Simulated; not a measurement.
C2H:
```
CELL_PARAMETERS angstrom
      2.53079     0.00000     0.00000
     -1.26539     2.19173     0.00000
      0.00000     0.00000    36.00000
ATOMIC_POSITIONS crystal
  C  0.66667 0.33333 0.46483
  C  0.00000 0.00000 0.47834
  C  0.00000 0.00000 0.52166
  C  0.33333 0.66667 0.53517
  H  0.66667 0.33333 0.43403
  H  0.33333 0.66667 0.56597
```
Free-standing layer in the xy plane with vacuum along z and no interaction between images.

Relaxed with PBE. Special points in fractions of this cell's reciprocal vectors: Γ (0.000, 0.000, 0.000); M (0.500, 0.000, 0.000); K (0.333, 0.333, 0.000).

### Question
List the band energies nearest the valence-band maximum at these points for plane-wave PAW PBE.

### Answer
In eV from the valence-band maximum; about four levels below and three above (degenerate sets whole), none deeper than 8.9 eV; … stands for higher levels left out; points with the same levels are listed once.

```tsv
k	below	above
Γ	-1.39 -1.39 0.00 0.00	3.04 3.58 …
M	-5.78 -4.71 -3.01 -2.97	…
K	-8.02 -8.02 -4.57 -4.57 -4.54	…
```

Space group P-3m1 (diamond (111) sheet of 2 bilayers). The layer was typed in or built on a layer type; whether it exists free-standing was not checked. The cell was relaxed with PBE under the symmetry of its start; its stability against distortions is not shown here.

Potentials: the later of the program's two PAW sets.
